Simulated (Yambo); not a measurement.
Given:

```xyz
2
Lattice="2.4675 0.0000 0.0000 -1.2338 2.1369 0.0000 0.0000 0.0000 13.0000" Properties=species:S:1:pos:R:3 pbc="T T T"
B      0.0000     0.0000     0.0000
N      0.0000     1.4246     0.0000
```

Workflow: PBEsol (pw.x of Quantum ESPRESSO, ONCV potentials, without SOC), then G0W0 in Yambo (12×12×1 Γ-centred k mesh, 62 bands and a 8 Ry block in the screening, 62 bands in G with the Bruneval-Gonze terminator, plasmon pole fitted at 27.2 eV, slab-truncated Coulomb interaction, stochastic integration of W near q = 0).

Give the PBEsol and G0W0 gaps between the band edges found on this mesh, and say where the edges lie.

Edges: K → K. PBEsol: 4.77 eV; G0W0: 7.49 eV. Among the k points computed, the smallest G0W0 gap is 6.68 eV, K → Γ. Convergence of the G0W0 settings was not tested. 

Geometry strained from the cell relaxed with PBEsol, atoms relaxed again.
